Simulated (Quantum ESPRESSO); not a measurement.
## How field gradients follow strain in AlGaN2 (P-4m2)

```xyz
4
Lattice="3.1409 0.0000 0.0000 0.0000 3.1409 0.0000 0.0000 0.0000 4.4238" Properties=species:S:1:pos:R:3 pbc="T T T"
Al     1.5704     1.5704     2.2119
Ga     0.0000     0.0000     0.0000
N      1.5704     0.0000     3.2672
N      0.0000     1.5704     1.1567
```
The cell was made here from a computed Materials Project entry: atoms relaxed in the unchanged cell (PBE without dispersion, pw.x of a modified build of Quantum ESPRESSO, symmetry kept). The parent is AlGaN2 in P-4m2; whether this form has been observed was not checked. Stability against distortions was not tested.

The last row's change in full: strained by +2 % along the unique axis and by -1 % across it, atoms relaxed (PBE, pw.x of Quantum ESPRESSO); the other rows go along the same path.

Method: field gradients by a PBE PAW density (pw.x of Quantum ESPRESSO, JTH datasets) with the all-electron reconstruction of Petrilli and co-workers, 25 Ha, k-mesh 7×7×5 through Γ. Values are those of the named site's first atom. Cores are frozen. Against all-electron runs on small test molecules, this scheme's |Vzz| missed by −7 % on Al, −8 % on Ga, under 1 % on N.

```
axial strain (%)  Vzz Al (a.u.)  Vzz Ga (a.u.)
----------------  -------------  -------------
-2                        0.080         -0.020
0                         0.045         -0.096
+2                        0.010         -0.169
```

As single numbers, gradients under 0.02 a.u. lie near what cutoff and mesh leave (some 0.003 a.u. in our sweeps); these rows share cutoff and mesh counts, so their differences are steadier.
